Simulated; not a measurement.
The relaxed structure here is a generated cell of WS2: the first start was made by placing the elements on the sites of a structure type, and the end was not matched to a known phase here, so it may be hypothetical. Known forms of WS2 include space group No. 194.

The end point of a relaxation of WS2. All values below come from PBE (plane waves to 420 eV, PAW, scalar-relativistic).

```cif
data_S4W2
_chemical_formula_sum 'S4 W2'
_space_group_name_H-M_alt 'P 1'
_space_group_IT_number 1
_cell_length_a 6.38009
_cell_length_b 5.53219
_cell_length_c 4.49164
_cell_angle_alpha 78.304
_cell_angle_beta 58.114
_cell_angle_gamma 43.582
loop_
_space_group_symop_operation_xyz
  'x, y, z'
loop_
_atom_site_label
_atom_site_type_symbol
_atom_site_fract_x
_atom_site_fract_y
_atom_site_fract_z
_atom_site_occupancy
S1 S 0.67228 0.32772 0.67228 1
S2 S 0.32772 0.67228 0.32772 1
S3 S 0.57772 0.92228 0.57772 1
S4 S 0.92228 0.57772 0.92228 1
W1 W 0.00000 0.00000 0.00000 1
W2 W 0.25000 0.25000 0.25000 1
```

Question: Find the space group and the Wyckoff positions (tolerance 0.01 Å).

Answer: Space group Fddd, origin choice 1 (No. 70); a = 4.4887 Å, b = 7.7814 Å, c = 10.1130 Å, α = 90.00°, β = 90.00°, γ = 90.00°

| atom | site | symmetry | x | y | z |
|---|---|---|---|---|---|
| S | 16f | .2. | 0.0000 | 0.3277 | 0.0000 |
| W | 8a | 222 | 0.0000 | 0.0000 | 0.0000 |

Question: Give the shortest distances between elements (the closest pairs, up to four, under 3.6 Å).

Answer: S–S 2.55 Å; S–W 2.55 Å; W–W 3.38 Å.

The volume per atom is 14.72 Å³ and the band gap is zero (metallic). The density of states at the Fermi level is about 0.81 states/eV/atom (0.05 eV Fermi–Dirac broadening, 13×13×13 k-mesh).

No spin polarisation in the result.

The run could not lower the symmetry of its start; a shaken copy of this end point relaxes with PBE to C2/m (No. 12), 0.60 eV/atom lower.
